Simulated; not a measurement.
NiSb: computed property card

NiSb:
Space group Pm-3m (No. 221); a = 3.212 Å, b = 3.212 Å, c = 3.212 Å, α = 90.00°, β = 90.00°, γ = 90.00°

```tsv
atom	site	symmetry	x	y	z
Ni	1a	m-3m	0.0000	0.0000	0.0000
Sb	1b	m-3m	0.5000	0.5000	0.5000
```

Space group Pm-3m (No. 221), CsCl type; conventional cell a = 3.212 Å, b = 3.212 Å, c = 3.212 Å, α = 90.00°, β = 90.00°, γ = 90.00°.

Method: PBEsol (plane waves, PAW). Geometry: relaxed at this level of theory. Other levels are named where they apply.

Cell and energy:

- Volume per atom: 16.57 Å³
- Density: 9.04 g/cm³
- Formation energy from the elements (no fitted shifts): 0.10 eV/atom

Electronic structure:

* **Electronic character**: metallic (no gap)
* **Density of states at the Fermi level**: 0.51 states/eV per atom (mean over ±0.08 eV)
* **Gap with spin–orbit coupling**: none (metallic)

Magnetism:

Magnetic order: non-magnetic (starting moments vanished)

Mechanics:

- Bulk modulus (Birch–Murnaghan fit): 122 GPa
- Pressure derivative B′: 4.9
- Elastic constants (relaxed ions, GPa): C11 = 144, C12 = 113, C44 = 8.2
- Mechanical stability: stable (all eigenvalues of C positive)
- Hill bulk and shear moduli: 123 and 10.7 GPa
- Young's modulus: 31.3 GPa
- Poisson's ratio: 0.46
- Debye temperature from the elastic constants: 145 K

Phonons:

- Highest zone-centre frequency: 71 cm⁻¹
- Zone-centre stability: no imaginary mode at Γ

The cell is a constructed one: a structure type filled with these elements; neither database checked (COD, Materials Project) lists it. COD files the formula under space group No. 194, so this cell is another polymorph or a model. Its standing as an ambient phase is unchecked. The cell was relaxed with PBEsol under the symmetry of its start. The workflow began spin-polarised and lost its moments. As this level gives no gap, shear constants depend on the k-mesh and smearing (Fermi–Dirac, 0.1 eV here). As this level gives no gap, phonon frequencies hold no LO–TO term and depend on the k-mesh and smearing (Fermi–Dirac, 0.1 eV here). The references are the lowest solids computed at this level, not always the standard phases. Scalar-relativistic: spin–orbit coupling is off unless named, which matters more the heavier the elements.

Potentials: the earlier of the program's two PAW sets. The files were generated under PBE; for other functionals the program regenerates the frozen cores, and for LDA and PBEsol the local potential too.
